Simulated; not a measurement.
ZrRu (rock salt), relaxed with PBE (plane waves, PAW): a = b = c = 5.356 Å, α = β = γ = 90.00°.

- ΔH_f (eV/atom) = 0.05
- B₀ by P(V) fit (GPa) = 140

**Question.** The same phase is relaxed and computed with PBEsol in the same code. What are the cell and these values now?

**Answer.** a = b = c = 5.287 Å, α = β = γ = 90.00°.

- ΔH_f (eV/atom) = 0.10
- B₀ by P(V) fit (GPa) = 154

Typed or built starts, not in the databases checked: ZrRu, rock salt. Unstable at this level: ZrRu, rock salt with PBEsol. All cells were relaxed under the symmetry of their starts (and spin orders); stability against distortions was not tested throughout. Named crystals with no word on spin ran without spin polarisation. Spin–orbit coupling is left out wherever it is not named.

Potentials: the earlier of the program's two PAW sets. The files were generated under PBE; for other functionals the program regenerates the frozen cores, and for LDA and PBEsol the local potential too.

The program is a plane-wave DFT code.

Formation energies count from the lowest solids of the elements computed at the same level, not from gases.
